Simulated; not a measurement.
Input file for the program:

Input:
```yaml
crystal:
  lattice:
    - [0.0, 3.6470060834, 3.6470060834]
    - [3.6470060834, 0.0, 3.6470060834]
    - [3.6470060834, 3.6470060834, 0.0]
  atoms:
    - { symbol: Cs, position: [0.0, 0.0, 0.0] }
kpoints:
  mp_grid: { grid: [10, 10, 10] }
  band_path:
    path:
      - [[0.0, 0.0, 0.0], [0.5, 0.0, 0.5], [0.625, 0.25, 0.625]]  # Γ-X-U
      - [[0.375, 0.375, 0.75], [0.0, 0.0, 0.0], [0.5, 0.5, 0.5], [0.5, 0.25, 0.75], [0.5, 0.0, 0.5]]  # K-Γ-L-W-X
    npoints: 18
basis: { xc_grid: 2 }
hamiltonian:
  xc: lda
  pseudopotentials: { paw: { folder: ./paw }, kind: paw }
scf:
  n_extra_bands: 8
  convergence: { dr2_threshold: 0.0000000001 }
  occupations: { method: gaussian, width: 0.1 }
checkpoint: { write: metal.run }
output:
  forces: true
  stress: true
  eigenvalues: true
  cutoff_correction: 700 eV
  dos:
    e_range: [-15.0, 12.0]
    de: 0.05
    nscf_kmesh: { grid: [15, 15, 15] }
    projected: { site_lists: { cell: [Cs] } }
```

Output (shortened):

```
Pseudopotential: Cs, paw, valence charge 9
Functional definition: SPW92
Crystal: 1 atoms, lattice volume = 97.015 Å³
Basis set: ecut = 420 eV, 1917 PW (Γ), exchange–correlation on 72×72×72 points (8 copies of the dense FFT grid, shifted against one another)
Bands: 13, of which v1, the nominal top of the filled ones, is band 5 counted from 1 (4 counted from 0)
Symmetry: 48 space group operations
Space group: Fm-3m (ITA 225), of the structure as read, at distance tolerance 4.6e-5 Å
k-points: 47 of 1000
SCF iter   1: F=—  HF=-5504.992095 eV  |F-HF|=—  |Δ(HF+E_count)|=         —  Δρ=7.15e-3  dr2=3.16e-2  ethr=3.10e-3  ⟨swp⟩=6.6  Hψ=4629  notcnv=0  defer=6
preconditioner: auto → Kerker (q_TF=auto, 1.836 Å⁻¹)
SCF iter   2: F=—  HF=-5504.983865 eV  |F-HF|=—  |Δ(HF+E_count)|=   8.23e-3  Δρ=3.97e-3  dr2=1.35e-2  ethr=3.51e-4  ⟨swp⟩=1.0  Hψ=989  notcnv=0  defer=19
SCF iter   3: F=—  HF=-5504.977917 eV  |F-HF|=—  |Δ(HF+E_count)|=   5.95e-3  Δρ=7.17e-4  dr2=6.16e-4  ethr=1.50e-4  ⟨swp⟩=2.2  Hψ=727  notcnv=0  defer=19
SCF iter   4: F=—  HF=-5504.977929 eV  |F-HF|=—  |Δ(HF+E_count)|=   1.25e-5  Δρ=1.02e-4  dr2=8.71e-6  ethr=6.84e-6  ⟨swp⟩=2.0  Hψ=641  notcnv=0  defer=19
SCF iter   5: F=—  HF=-5504.977937 eV  |F-HF|=—  |Δ(HF+E_count)|=   7.57e-6  Δρ=3.12e-5  dr2=2.22e-6  ethr=9.67e-8  ⟨swp⟩=2.3  Hψ=664  notcnv=0  defer=19
SCF iter   6: F=—  HF=-5504.977939 eV  |F-HF|=—  |Δ(HF+E_count)|=   1.81e-6  Δρ=1.19e-5  dr2=3.76e-7  ethr=2.47e-8  ⟨swp⟩=1.6  Hψ=512  notcnv=0  defer=19
SCF iter   7: F=—  HF=-5504.977938 eV  |F-HF|=—  |Δ(HF+E_count)|=   2.15e-7  Δρ=3.86e-6  dr2=3.27e-8  ethr=4.18e-9  ⟨swp⟩=1.6  Hψ=513  notcnv=0  defer=19
SCF iter   8: F=—  HF=-5504.977938 eV  |F-HF|=—  |Δ(HF+E_count)|=   2.37e-8  Δρ=6.89e-7  dr2=6.64e-10  ethr=3.63e-10  ⟨swp⟩=1.6  Hψ=512  notcnv=0  defer=19
SCF iter   9: F=-5504.977938 eV  HF=-5504.977938 eV  |F-HF|=6.91e-11  |Δ(HF+E_count)|=   1.00e-9  Δρ=1.88e-7  dr2=3.99e-11  ethr=1.11e-12  ⟨swp⟩=9.6  Hψ=3124  notcnv=0
SCF 1 converged in 9 iterations: F = -5504.977938 eV  dr2 = 3.99e-11
NSCF: frozen V_eff on 110 k-points
NSCF: frozen V_eff on 120 k-points
SCF converged after 9 iterations
Free energy (F): -5504.977938 eV
Harris-Foulkes:  -5504.977938 eV  (|F-HF|=6.91e-11)
Internal energy: -5504.970525 eV  (E = F + TS)
E sigma→0 (E₀):  -5504.974232 eV
Entropy (-TS):   -0.007413 eV (-7.413 meV/atom)
Estimated correction to a cutoff of 700 eV: -0.000081 eV
Fermi energy:    2.772931 eV
--- Per-component energies (eV) ---
  E_band       = -86.313724
  E_kinetic    = 143.147880
  E_local      = -358.403155  (includes V_loc(G=0)·N_el)
  E_nonlocal   = 25.135332
  E_hartree    = 124.784305
  E_xc         = -176.830013
  E_vxc        = -136.172827  (∫ρ·V_xc dr)
  E_paw        = -4896.497245  (= ΣΔE_a)
  E_vpaw       = -9.589511  (= ΣTr[D̂ρ^β])
  E_aug_tail   = -0.000004  (compensation charges beyond the density's cutoff)
  E_ewald      = -366.578184
  E_core_change = 0.270560  (= ΣΔE_core)
  E_smearing   = -0.007413  (= −TS)
  E_closure    =  0.000000  (closes the sum)
  Σ components = -5504.977938   (vs F -5504.977938, Δ=0.00e0)
  [band-id]    e_kinetic+e_local+e_nonlocal+2·e_hartree+e_vxc+e_vpaw+e_augmentation_tail = -86.313676   (vs E_band -86.313724, Δ=4.76e-5)
--- Forces (eV/Å), atoms counted from 1 ---
  atom   1  Cs     0.00000000     0.00000000     0.00000000
  max |Σ_I F_I| component: 0.0 eV/Å
--- Stress (GPa, compression-positive) ---
        0.000037       0.000000       0.000000
        0.000000       0.000037       0.000000
        0.000000       0.000000       0.000037
  P = ⅓ Tr σ = 0.0000 GPa (0.000 kbar)
--- Band table (eV; the first three rows and the last of 47) ---
  k-point 0: bands = ["-21.0157", "-7.6447", "-7.6447", "-7.6447", "0.9221", "5.2812", "5.2812", "5.2812", "6.5466", "6.5466", "7.8061", "9.2358", "9.2358"]
  k-point 1: bands = ["-21.0144", "-7.6695", "-7.6478", "-7.6478", "1.0481", "5.0654", "5.3384", "5.3384", "6.4352", "6.4352", "8.1307", "8.8412", "9.5417"]
  k-point 2: bands = ["-21.0109", "-7.7330", "-7.6560", "-7.6560", "1.4018", "4.6448", "5.4118", "5.4118", "6.3454", "6.3454", "8.0572", "9.1605", "10.2956"]
  k-point 46: bands = ["-20.9975", "-7.8269", "-7.7830", "-7.7359", "3.4260", "3.9543", "4.2129", "5.2090", "7.5945", "7.7007", "7.8004", "7.8306", "9.7006"]
```

Cost: around 23 core-seconds (rough) on shared cores.

The first step of the workflow began from a Materials Project structure, measured or hypothetical; the Crystallography Open Database files this formula in space group No. 225, but the cells were not matched. It is not the phase usual at ambient conditions (space group No. 229). The cell was relaxed with LDA under the symmetry of its start; its stability against distortions is not shown here. Spin–orbit coupling is left out wherever it is not named.

Potentials: the earlier of the program's two PAW sets. The files were generated under PBE; for other functionals the program regenerates the frozen cores, and for LDA and PBEsol the local potential too.

The program is a plane-wave DFT code.
